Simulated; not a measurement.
RbHg₅Cl₁₁ — quadrupolar parameters

The cell is a Materials Project structure (computed, not necessarily an observed phase).

Space group C2/m (No. 12); a = 11.7961, b = 14.3082, c = 6.6215 Å, β = 118.51°.

| site | Wyckoff | site symmetry | x | y | z |
| --- | --- | --- | --- | --- | --- |
| Rb | 2a | 2/m | 0.0000 | 0.0000 | 0.0000 |
| Hg2 | 8j | 1 | 0.1844 | 0.1678 | 0.6848 |
| Hg6 | 2b | 2/m | 0.5000 | 0.0000 | 0.0000 |
| Cl7 | 4i | m | 0.6502 | 0.0000 | 0.3883 |
| Cl9 | 8j | 1 | 0.4214 | 0.2811 | 0.6980 |
| Cl13 | 2c | 2/m | 0.0000 | 0.0000 | 0.5000 |
| Cl14 | 8j | 1 | 0.7068 | 0.8756 | 0.9287 |

One atom of each set is listed; the run and its k-mesh use a cell of 17 atoms with edges of 9.27, 9.27, 6.62 Å.

The numbers come from a DFT calculation (r2SCAN, plane waves and PAW, scalar-relativistic, 500 eV cutoff, Γ-centred 4×4×5 k-points, Fermi–Dirac smearing 0.02 eV).

C_Q = eQV_zz/h, which is 24.18 MHz for Q = 1 b and V_zz = 10²¹ V/m²; η = (V_xx − V_yy)/V_zz.

Rb-85: I = 5/2, Q = 276.0 mb; 201Hg: I = 3/2, Q = 387.0 mb; 37Cl: I = 3/2, Q = -63.93 mb. Q values from Pyykkö, Mol. Phys. 116, 1328 (2018).

(1) Which values are expected at the nuclei?

Results:

(1) 

```tsv
site	atoms	first shell	V_xx, V_yy, V_zz (10²¹ V/m²)	η	C_Q (MHz)
Rb	1	12 Cl at 3.31–4.18 Å	0.61, 2.64, -3.25	0.62	-21.7
Hg2	4	2 Cl at 2.33–2.34 Å, angle 177°; also 5 Cl at 3.07–3.33 Å	22.4, 29.4, -51.8	0.14	-484
Hg6	1	2 Cl at 2.32 Å, angle 180°; also 4 Cl at 3.23 Å	21.6, 33.6, -55.2	0.22	-517
Cl7	2	1 Hg at 2.32 Å; also 2 Hg at 3.27 Å	-10.57, -12.55, 23.1	0.09	-35.7
Cl9	4	1 Hg at 2.34 Å; also 2 Hg at 3.20–3.23 Å	-8.19, -13.01, 21.2	0.23	-32.8
Cl13	1	4 Hg at 3.07 Å, 2 Rb at 3.31 Å	1.76, 3.13, -4.89	0.28	7.57
Cl14	4	1 Hg at 2.33 Å; also 2 Hg at 3.23–3.33 Å	-9.85, -12.54, 22.4	0.12	-34.6
```

At Cl7, Cl9 and Cl14 V_zz points along its bond to Hg (within 2°) in each case. At Hg2 and Hg6 V_zz points along the line of its two bonds (within 1°) in each case.

Spin–orbit coupling is left out, which by the program's warning shifts gradients at and beside Hg by some per cent, and by up to a factor of two.

Timing: the run behind this (17 atoms in its input) took 3.5 min of wall time on one thread of Intel Xeon Platinum 8488C (Sapphire Rapids). Command: `dft run input.yaml --threads 1 --pin off --max-ram 2560MiB --backend cpu --events-out ev --progress --plain --runs-dir out`. The host was shared, and the program was a development build.
